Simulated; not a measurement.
A starting guess for Ir:

```xyz
1
Lattice="0.0000 1.9200 1.9200 1.9200 0.0000 1.9200 1.9200 1.9200 0.0000" Properties=species:S:1:pos:R:3 pbc="T T T"
Ir     0.0000     0.0000     0.0000
```

Problem. What pressure does PBEsol in a plane-wave PAW code find here?

Solution. -3.0 GPa.

Problem. Cell and atoms are relaxed under the start's symmetry. What changes?

Solution. The volume shrinks by 0.8 % and the energy changes by -1 meV/atom; space group Fm-3m. Structure at the end of this first relaxation, on a 15×15×15 k-mesh:
```xyz
1
Lattice="0.0000 1.9149 1.9149 1.9149 0.0000 1.9149 1.9149 1.9149 0.0000" Properties=species:S:1:pos:R:3 pbc="T T T"
Ir     0.0000     0.0000     0.0000
```

The cell was relaxed with PBEsol under the symmetry of its start. No spin polarisation was allowed. Scalar-relativistic: spin–orbit coupling is off unless named, which matters more the heavier the elements.

Potentials: the earlier of the program's two PAW sets. The files were generated under PBE; for other functionals the program regenerates the frozen cores, and for LDA and PBEsol the local potential too.
